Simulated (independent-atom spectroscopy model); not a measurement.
X-ray reflectivity of Ta / Ni / MgO

Simulated: specular X-ray reflectivity by Parratt recursion with Névot-Croce roughness and Henke factors; no beam divergence or background; θ is the grazing angle of incidence, not 2θ. Photon energy 8047.8 eV; layers from the top.

```
layer  density (g/cm³)  thickness (nm)  roughness of its top (nm)
   Ta            16.44            3.11                        0.9
   Ni             8.33            11.4                       0.43
  MgO             3.58       substrate                       0.74
```

(θ (°), log₁₀ R): (0.100, -0.02), (0.150, -0.02), (0.200, -0.03), (0.250, -0.05), (0.300, -0.07), (0.350, -0.10), (0.400, -0.22), (0.450, -0.63), (0.500, -0.98), (0.550, -0.88), (0.600, -0.98), (0.650, -1.25), (0.700, -1.57), (0.750, -1.69), (0.800, -1.69), (0.850, -1.76), (0.900, -1.96), (0.950, -2.26), (1.000, -2.58), (1.050, -2.73), (1.100, -2.75), (1.150, -2.85), (1.200, -3.07), (1.250, -3.44), (1.300, -3.99), (1.350, -4.60), (1.400, -4.71), (1.450, -4.66), (1.500, -4.62), (1.550, -4.53), (1.600, -4.45), (1.650, -4.47), (1.700, -4.60), (1.750, -4.77), (1.800, -4.84), (1.850, -4.75), (1.900, -4.65), (1.950, -4.64), (2.000, -4.71), (2.050, -4.84)

The reflectivity stays below one half from 0.45° on. Away from its ends the grid shows 3 minima deeper than 0.02 in log₁₀ R, and log₁₀ R is -4.8 at 2.05°.
